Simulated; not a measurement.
This cell of TaS2 (CdI2 type) is off equilibrium:

```yaml
crystal:
  lattice:
    - [3.36644, 0.00000, 0.00000]
    - [-1.68322, 2.91543, 0.00000]
    - [0.00000, 0.00000, 5.95434]
  atoms:
    - { symbol: Ta, position: [0.00000, 0.00000, 0.00000] }
    - { symbol: S, position: [0.33333, 0.66667, 0.25511] }
    - { symbol: S, position: [0.74485, 0.26988, 0.74489] }
```

Level of theory: r2SCAN+rVV10 (plane waves to 500 eV, PAW, scalar-relativistic). k mesh 13×13×7 (Γ-centred), Fermi-Dirac smearing 0.05 eV. The energy includes the smearing's −TS. Stress and pressure are positive under compression. With partly filled bands, energies and forces of such displacements shift with the k mesh and the smearing. Spin-orbit coupling is left out, though Ta is heavy. TaS2 is run without spin polarisation. TaS2 was relaxed with its symmetry unable to fall.

### Question
What forces act on the atoms (eV/Å, Cartesian)?

### Answer
| atom | Fx | Fy | Fz |
|---|---|---|---|
| Ta1 | 2.619 | -1.515 | 2.335 |
| S2 | 0.673 | -0.335 | -0.085 |
| S3 | -3.291 | 1.850 | -2.251 |

### Question
What is the stress tensor (GPa)?

### Answer
```
    7.8     -6.6     16.0
   -6.6      0.7     -8.9
   16.0     -8.9      9.6
```
The pressure, a third of the trace, is 6.1 GPa.

### Question
In it atom 3 sits (0.370, -0.185, 0.000) Å away from its relaxed site. What is its energy relative to the relaxed cell?

### Answer
699 meV/cell.

(A displaced cell: forces are minus the slopes of the energy, force constants its curvatures, and phonons follow from these.)
